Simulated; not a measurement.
# CmPd3: single point, r2SCAN + D4 +U (Cm: 2.0 eV), ferromagnetic start (computed with an electronic-structure code, plane waves, PAW)

Command:

```bash
dft run input.yaml --threads 4 --pin off --max-ram 6144MiB --backend cpu --events-out ev --progress --plain --runs-dir out
```

input.yaml:

```yaml
crystal:
  lattice:
    - [4.1282505219, 0.0, 0.0]
    - [0.0, 4.1282505219, 0.0]
    - [0.0, 0.0, 4.1282505219]
  atoms:
    - { symbol: Cm, position: [0.0, 0.0, 0.0], spin: 7.49 }
    - { symbol: Pd, position: [0.0, 0.5, 0.5] }
    - { symbol: Pd, position: [0.5, 0.5, 0.0] }
    - { symbol: Pd, position: [0.5, 0.0, 0.5] }
basis:
  ecutwfc: 500
  ecutrho_ratio: 4
kpoints:
  mp_grid: { grid: [8, 8, 8] }
hamiltonian:
  xc: r2scan
  dispersion: d4
  hubbard:
    sites:
      - { species: Cm, l: f, u_eff: 2.0, starting_ns: start.occupation_matrices }
    ns_hold: { iters: 6 }
scf:
  occupations: { method: gaussian, width: 0.05 }
  lower_state_search: "off"
output:
  forces: true
  stress: true
  eigenvalues: true
  populations: true
  hubbard: { sites: [{ species: Cm, l: f }] }
magnetization:
  spin_polarized: true
```

The occupation-matrix file comes from the run at the neighbouring volume.

Question: What does this run give?

Answer: gap on the mesh zero (metallic on this mesh); pressure 0.0 GPa; largest spin moment of an atom 6.80 μB, counted in the atom's sphere (Löwdin populations divide the density otherwise); dispersion energy -0.908 eV a cell.

Output (shortened):

```
Cm: projections on atomic orbitals take those of the free atom [Xe 4f14 5d10] 5f7 6s2 6p6 6d1 7s2, of charge +0.00 (hamiltonian.pseudopotentials.projection_atoms); the dataset's partial waves leave at most 1.5e-4 of an orbital's norm unspanned inside its sphere
Pd: projections on atomic orbitals take those of the free atom [Ar 3d10] 4s2 4p6 4d10, of charge +0.00 (hamiltonian.pseudopotentials.projection_atoms); the dataset's partial waves leave at most 1.0e-5 of an orbital's norm unspanned inside its sphere
hamiltonian.hubbard.sites[].starting_ns: atoms 0 take their starting occupation matrices from start.occupation_matrices, whose run converged (SHA-256 )
Engine: dft, aarch64-unknown-linux-gnu
[…]
  atom   4  Pd    -0.00000000    -0.00000000    -0.00000000
--- Stress (GPa, compression-positive) ---
       -0.000011       0.000000       0.000000
        0.000000      -0.000011       0.000000
        0.000000       0.000000      -0.000011
  P = ⅓ Tr σ = -0.0000 GPa (-0.000 kbar)
--- Löwdin populations: 4 sites ---
  site symbol       q [e]    m [muB]
     0     Cm     19.1935     7.0909
     1     Pd     17.3762    -0.0075
     2     Pd     17.3762    -0.0075
     3     Pd     17.3762    -0.0075
  spilling = 0.009414 (of n_electrons = 72.000000)
--- Occupation matrices: 1 shell (run DFT+U table (all-electron-ortho-atomic); ε = 8.57e-4) ---
  Cm0 f_5F: site group Oh (m-3m)
  Cm0 f_5F up     Tr n = 6.9887  λ = 0.998 0.998 0.998 0.998 0.998 0.998 0.999  [7× z3 0.14 (T1u 0.43) T1u(0.43)]
  Cm0 f_5F dn     Tr n = 0.1385  λ = 0.015 0.015 0.015 0.021 0.024 0.024 0.024  [3× z3 0.33 (T1u 1.00) T1u(1.00) | xyz 1.00 (A2u 1.00) A2u(1.00) | 3× z(x2-y2) 0.33 (T2u 1.00) T2u(1.00)]
  specified occupation → Cm0 f_5F up: matrix, ‖Δ‖_F = 0.0000, Tr Δ = +0.0001, displaced = 0.0000, d_λ = 0.0000; orbital distance = 0.0000
  specified occupation → Cm0 f_5F dn: matrix, ‖Δ‖_F = 0.0001, Tr Δ = -0.0004, displaced = 0.0002, d_λ = 0.0001; orbital distance = 0.0000
  Tr n, λ and their labels are of the run-group-symmetrised matrices; stabiliser: 48 of 96 elements of G0×{1,Θ} (closed), max defect 3.9e-15 at τ = 1.8e-4
```

Time: 19 s on 4 threads of Arm Neoverse V1, with other jobs on the host, peak memory 0.78 GiB.

Caveats: a lower electronic state may exist; filled bands differ between k-points; not tested for a lower state; only parallel moments were run, and the real order may differ; pairwise dispersion coefficients are little tested past Rn; spin–orbit coupling is left out; state of the open shells carried from another run; the cell typed comes from this study's own search for zero pressure; the cell was built from a structure type's sites at the measured volume.
